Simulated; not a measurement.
Lu2C:
```
Lu2C
1.0
    1.74840     1.00944     5.82535
   -1.74840     1.00944     5.82535
    0.00000    -2.01888     5.82535
Lu C
2 1
Direct
  0.24135   0.24135   0.24135
  0.75865   0.75865   0.75865
  0.50000   0.50000   0.50000
```

Relaxed with r²SCAN. Special points in fractions of this cell's reciprocal vectors: Γ (0.000, 0.000, 0.000); T (0.500, 0.500, 0.500); H2 (0.813, 0.187, 0.500); H0 (0.500, -0.187, 0.187); L (0.500, 0.000, 0.000); S0 (0.343, -0.343, 0.000); S2 (0.657, 0.000, 0.343); F (0.500, 0.000, 0.500).

Question: List the band energies nearest the Fermi level at these points for r²SCAN in a plane-wave PAW code.

Answer: In eV from the Fermi level; about four levels below and three above (degenerate sets whole), none deeper than 8.9 eV; points with the same levels are listed once.

```
k                           below           above
--  -----------------------------  --------------
Γ         -3.93 -2.47 -1.38 -1.38  2.80 2.80 2.96
T   -4.31 -4.30 -1.30 -1.30 -0.72  1.31 3.05 3.05
H2        -4.30 -2.88 -2.71 -1.72  0.06 0.73 1.55
L         -1.86 -1.29 -0.24 -0.17  1.00 4.32 4.65
S0        -4.30 -2.85 -2.71 -1.71  0.07 0.68 1.63
F         -1.78 -1.39 -0.29 -0.15  1.54 4.40 5.23
```

Space group R-3m. The first step of the workflow began from a Materials Project structure, measured or hypothetical; the Crystallography Open Database copy checked does not list it. Whether it is the stable phase at ambient conditions was not checked. The cell was relaxed with r²SCAN under the symmetry of its start; its stability against distortions is not shown here. Scalar-relativistic: spin–orbit coupling is off unless named, which matters more the heavier the elements.

Potentials: the later of the program's two PAW sets.
